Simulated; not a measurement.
Total density of states per atom from DFT-r²SCAN+D4 with PAW potentials, in 0.25 eV bins, energy from the Fermi level:

```
E (eV)  states/eV/atom
------  --------------
-7.85             0.03
-7.60             0.19
-7.35             0.28
-7.10             0.59
-6.85             0.50
-6.60             0.58
-6.35             1.06
-6.10             1.06
-5.85             0.69
-5.60             1.04
-5.35             0.98
-5.10             0.68
-4.85             0.88
-4.60             1.29
-4.35             1.06
-4.10             0.91
-3.85             0.46
-3.60             0.27
-3.35             0.11
-3.10             0.43
-2.85             0.82
-2.60             0.50
-2.35             0.00
-2.10             0.00
-1.85             0.00
-1.60             0.00
-1.35             0.00
-1.10             0.00
-0.85             0.00
-0.60             0.15
-0.35             0.44
-0.10             0.24
0.15              0.32
0.40              0.51
0.65              0.70
0.90              0.69
1.15              0.50
1.40              0.89
1.65              0.92
1.90              1.63
2.15              0.63
2.40              0.75
2.65              0.50
2.90              0.52
3.15              0.97
3.40              1.05
3.65              0.67
3.90              0.76
4.15              0.69
4.40              0.47
4.65              0.70
```

Task: Pick the material that matches.
(A) Ti2NO2, M2XT2 MXene (mixed sites)-type layer
(B) TiP4Si2, MA2Z4 (octahedral core, outer Z over the far inner Z)-type layer
(C) Ti2NOS, Janus MXene-type layer
(D) Mo2NO2, M2XT2 MXene (mixed sites)-type layer

Result: A, Ti2NO2, M2XT2 MXene (mixed sites)-type layer

Space group P3m1 (M2XT2 MXene (mixed sites)-type). The layer was typed in or built on a layer type; whether it exists free-standing was not checked. The cell was relaxed with r²SCAN+D4 under the symmetry of its start; its stability against distortions is not shown here. Spin order of the final state: ferromagnetic, lower in energy than the one antiferromagnetic order tried (in a doubled cell), but not a proven ground state. Other orbital occupations within this spin state were not tried. No Hubbard U is applied. The compound may be a true metal, but semilocal functionals without U, or a wrong spin order, can also close a gap.

Potentials: the later of the program's two PAW sets.
